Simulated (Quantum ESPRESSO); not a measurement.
```xyz
12
Lattice="4.0318 0.0000 0.0000 -2.0159 3.4916 0.0000 0.0000 0.0000 16.7198" Properties=species:S:1:pos:R:3 pbc="T T T"
Y      2.0159     1.1639    12.5399
Y      0.0000     2.3278     4.1800
Y      0.0000     0.0000     8.3599
Y      0.0000     0.0000     0.0000
S      2.0159     1.1639     9.8000
S      0.0000     2.3278     6.9198
S      0.0000     2.3278     1.4401
S      2.0159     1.1639    15.2797
F      0.0000     2.3278    12.5399
F      2.0159     1.1639     4.1800
F      0.0000     0.0000    12.5399
F      0.0000     0.0000     4.1800
```
The cell comes from the Materials Project (a computed structure). It is YSF in P6₃/mmc; whether this form has been observed was not checked. Stability against distortions was not tested. The run has no spin polarisation.

A lattice sum over point charges, one formal value an element (Y +3, S -2, F -1), with no Sternheimer factor, costs far less than a self-consistent run. Taken along the main axis of each site's self-consistent tensor, it gives:

```json
[
 {"site": "Y1 (atoms 1, 2)", "V along that axis, point charges (a.u.)": "0.007"},
 {"site": "Y2 (atoms 3, 4)", "V along that axis, point charges (a.u.)": "-0.005"},
 {"site": "S (atoms 5, 6, 7, 8)", "V along that axis, point charges (a.u.)": "0.021"},
 {"site": "F1 (atoms 9, 10)", "V along that axis, point charges (a.u.)": "-0.071"},
 {"site": "F2 (atoms 11, 12)", "V along that axis, point charges (a.u.)": "-0.068"}
]
```

How do the values of PBE PAW (JTH datasets; density from pw.x of a modified build of Quantum ESPRESSO, gradients reconstructed from it by a script) compare?


| site | Vzz, PAW (a.u.) | PAW over point charges |
|---|---|---|
| Y1 | 0.545 | 80 |
| Y2 | 0.221 | -46 |
| S | 0.093 | 4.4 |
| F1 | -0.114 | 1.6 |
| F2 | -0.107 | 1.6 |
Along that axis the sign differs on Y2.  Cores are frozen. Against all-electron runs on small test molecules, this scheme's |Vzz| missed by −3 % on S, −6 to +4 % (−29 % in KF) on F. Y had no test against all-electron runs.
